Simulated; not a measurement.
Given:

MgSb$_{2}$O$_{6}$:
```cif
data_Mg2O12Sb4
_chemical_formula_sum 'Mg2 Sb4 O12'
_space_group_name_H-M_alt 'P 1'
_space_group_IT_number 1
_cell_length_a 4.73305
_cell_length_b 4.73305
_cell_length_c 9.38701
_cell_angle_alpha 90.000
_cell_angle_beta 90.000
_cell_angle_gamma 90.000
loop_
_space_group_symop_operation_xyz
  'x, y, z'
loop_
_atom_site_label
_atom_site_type_symbol
_atom_site_fract_x
_atom_site_fract_y
_atom_site_fract_z
_atom_site_occupancy
Mg1 Mg 0.00000 0.00000 0.00000 1
Mg2 Mg 0.50000 0.50000 0.50000 1
Sb1 Sb 0.50000 0.50000 0.83226 1
Sb2 Sb 0.50000 0.50000 0.16774 1
Sb3 Sb 0.00000 0.00000 0.33226 1
Sb4 Sb 0.00000 0.00000 0.66774 1
O1 O 0.69749 0.69749 0.67134 1
O2 O 0.30251 0.30251 0.32866 1
O3 O 0.80251 0.19749 0.17134 1
O4 O 0.19749 0.80251 0.82866 1
O5 O 0.30251 0.30251 0.67134 1
O6 O 0.69749 0.69749 0.32866 1
O7 O 0.19749 0.80251 0.17134 1
O8 O 0.80251 0.19749 0.82866 1
O9 O 0.31018 0.31018 0.00000 1
O10 O 0.68982 0.68982 0.00000 1
O11 O 0.18982 0.81018 0.50000 1
O12 O 0.81018 0.18982 0.50000 1
```

This is the PBE-relaxed structure.

All from PBE (plane waves, PAW), unless another level is named. Estimate the band gap.

1.06 eV (direct).

What about the formation energy from the elements (no fitted shifts)?

-1.69 eV/atom.

And the valence-band maximum?

at Γ.

Space group P4_2/mnm. The workflow started from a Materials Project entry (that database holds measured and hypothetical structures alike); the Crystallography Open Database files this formula in space group No. 136, but the cells were not matched. Whether it is the stable phase at ambient conditions was not checked. The cell was relaxed with PBE under the symmetry of its start; its stability against distortions is not shown here. The references are the lowest solids computed at this level, not always the standard phases (solids in place of the gases). Scalar-relativistic: spin–orbit coupling is off unless named, which matters more the heavier the elements.

Potentials: the later of the program's two PAW sets.
